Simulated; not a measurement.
# Equation of state of scandium, beta-Sn type

Theory: DFT, RPBE, plane waves (420 eV) with PAW, scalar-relativistic. (PAW data from PBE, frozen cores regenerated.)

The cell is scaled uniformly from the relaxed one, with fractional coordinates and shape fixed. Energies are extrapolated to zero smearing, pressures are those at the given smearing. Magnetic state: spin not included.

```json
{"V (Å³/atom)": "22.768", "E − E₀ (meV/atom)": "55.3", "P (GPa)": "6.58"}
{"V (Å³/atom)": "23.803", "E − E₀ (meV/atom)": "22.4", "P (GPa)": "3.99"}
{"V (Å³/atom)": "24.838", "E − E₀ (meV/atom)": "4.8", "P (GPa)": "1.82"}
{"V (Å³/atom)": "25.873", "E − E₀ (meV/atom)": "0.0", "P (GPa)": "0.00"}
{"V (Å³/atom)": "26.908", "E − E₀ (meV/atom)": "6.1", "P (GPa)": "-1.54"}
{"V (Å³/atom)": "27.943", "E − E₀ (meV/atom)": "21.4", "P (GPa)": "-2.83"}
{"V (Å³/atom)": "28.978", "E − E₀ (meV/atom)": "44.2", "P (GPa)": "-3.91"}
```

Question: Fit a third-order Birch-Murnaghan equation.

Answer: V₀ = 25.78 Å³/atom, B₀ = 42 GPa, B₀′ = 3.3.

Cost: 7 timed runs behind this (RPBE equation of state; inputs of 2 atoms) needed 5.8 to 6.8 s of wall time each (median 6.3 s), on 2 threads (processor not recorded). The program was a development build.
